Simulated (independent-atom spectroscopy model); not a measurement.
**X-ray reflectivity of VO₂ / Rh / Si**

Calculated: specular X-ray reflectivity by Parratt recursion with Névot-Croce roughness and Henke factors; no beam divergence or background; θ is the grazing angle of incidence, not 2θ. Photon energy 8047.8 eV; layers from the top.

```csv
layer,density (g/cm³),thickness (nm),roughness of its top (nm)
VO₂,4.5,40.2,0.36
Rh,12.22,4.42,0.22
Si,2.33,substrate,0.18
```

(θ (°), log₁₀ R): (0.070, -0.01), (0.090, -0.02), (0.110, -0.02), (0.130, -0.02), (0.150, -0.03), (0.170, -0.03), (0.190, -0.04), (0.210, -0.05), (0.230, -0.06), (0.250, -0.08), (0.270, -0.10), (0.290, -0.17), (0.310, -0.64), (0.330, -0.45), (0.350, -1.00), (0.370, -0.90), (0.390, -0.56), (0.410, -0.94), (0.430, -1.25), (0.450, -0.73), (0.470, -0.76), (0.490, -1.18), (0.510, -1.24), (0.530, -0.92), (0.550, -0.93), (0.570, -1.25), (0.590, -1.49), (0.610, -1.21), (0.630, -1.13), (0.650, -1.32), (0.670, -1.70), (0.690, -1.63), (0.710, -1.42), (0.730, -1.46), (0.750, -1.76), (0.770, -2.11), (0.790, -1.89), (0.810, -1.74), (0.830, -1.87), (0.850, -2.30)

The reflectivity stays below one half from 0.31° on. Away from its ends the grid shows 7 minima deeper than 0.02 in log₁₀ R, and log₁₀ R is -2.3 at 0.85°.
